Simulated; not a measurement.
Values for one crystal, relaxed and computed with plane-wave PAW r²SCAN; other levels are named.

```yaml
volume_per_atom: 13.35 Å³
band_gap: 4.37 eV (direct)
Formation energy from the elements (no fitted shifts): -3.66 eV/atom
Hole effective mass with spin–orbit coupling: 1.7, 1.7, 1.8 mₑ (principal values)
electron_effective_mass: 0.56, 1.1, 3.5 mₑ (principal values)
Electron effective mass with spin–orbit coupling: 0.56, 1.1, 3.5 mₑ (principal values)
hole_effective_mass: 1.7, 1.7, 1.8 mₑ (principal values)
```

Which compound is it?
(A) PbS, nearly rock salt
(B) PbS, rock salt
(C) MgF2, rutile
(D) ZrO2, Pbca (Zr on 8c, O on 8c, O on 8c)

D, ZrO2, Pbca (Zr on 8c, O on 8c, O on 8c)

A made-up cell: these elements were put on the sites of the brookite structure type, which is not the denser high-pressure Pbca phase of ZrO2; the Crystallography Open Database copy checked does not list it. It is not the phase usual at ambient conditions (space group No. 14). Symmetry was held in the r²SCAN relaxation; its stability against distortions is not shown here. No spin polarisation was allowed. The references are the lowest solids computed at this level, not always the standard phases (solids in place of the gases). Scalar-relativistic: spin–orbit coupling is off unless named, which matters more the heavier the elements.

Potentials: the later of the program's two PAW sets.
